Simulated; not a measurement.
Values for one crystal, relaxed and computed with PBEsol (plane waves, PAW); other levels are named.

Volume per atom: 15.53 Å³
Electronic character: metallic (no gap)
Highest zone-centre frequency: 563 cm⁻¹
Density of states at the Fermi level: 0.09 states/eV per atom (mean over ±0.08 eV)
Pressure derivative B′: 4.4
Gap with spin–orbit coupling: none (metallic)
Zone-centre stability: no imaginary mode at Γ

Task: Pick the material that matches.
(A) GaSb, P6_422 (Ga on 3c, Sb on 3d)
(B) Ga2PN, P3m1 (Ga on 1a, Ga on 1c, P on 1a, N on 1c)
(C) BP, NiAs type
(D) GaAs, CsCl type

Result: B, Ga2PN, P3m1 (Ga on 1a, Ga on 1c, P on 1a, N on 1c)

The start of the workflow was typed in or built on a structure type; neither database checked (COD, Materials Project) lists it. Whether it is the stable phase at ambient conditions was not checked. Symmetry was held in the PBEsol relaxation. As this level gives no gap, phonon frequencies hold no LO–TO term and depend on the k-mesh and smearing (Fermi–Dirac, 0.1 eV here). Spin–orbit coupling is left out wherever it is not named.

Potentials: the earlier of the program's two PAW sets. The files were generated under PBE; for other functionals the program regenerates the frozen cores, and for LDA and PBEsol the local potential too.
